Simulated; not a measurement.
AgI (zinc blende, F-43m) at seven volumes, DFT-r²SCAN with PAW potentials, scaled uniformly. One row is withheld.

| V (Å³/atom) | P (GPa) | gap on the k-mesh (eV) |
|---|---|---|
| 32.354 | 3.52 | 1.82 |
| 33.421 | 2.12 | 1.82 |
| 34.488 | 0.96 | 1.82 |
| 35.554 | 0.00 | 1.82 |
| 36.621 | ? | ? |
| 37.687 | -1.45 | 1.83 |
| 38.754 | -2.00 | 1.83 |

Q: Fit the shown pressures and predict the withheld one.

A: P = (3/2)B₀(x^(7/2) − x^(5/2))[1 + (3/4)(B′ − 4)(x − 1)] with x = (V₀/V)^(2/3). Least squares on the six rows gives V₀ = 35.555 Å³/atom, B₀ = 29.1 GPa, B′ = 5.27. At V = 36.621, x = 0.9805 and P = -0.80 GPa. The run itself gave -0.79 GPa.

Q: What do the shown rows say of the withheld gap?

A: The gap hardly responds to volume here: the shown values differ by only 0.01 eV, too little at this rounding to fit a slope or curvature. The withheld gap should lie at 1.82 to 1.83 eV. The run gave 1.82 eV.

The cell was relaxed with r²SCAN under the symmetry of its start; phonons on a q-mesh show no instability. The run is not spin-polarised. Spin–orbit coupling is left out wherever it is not named.

Potentials: the later of the program's two PAW sets.
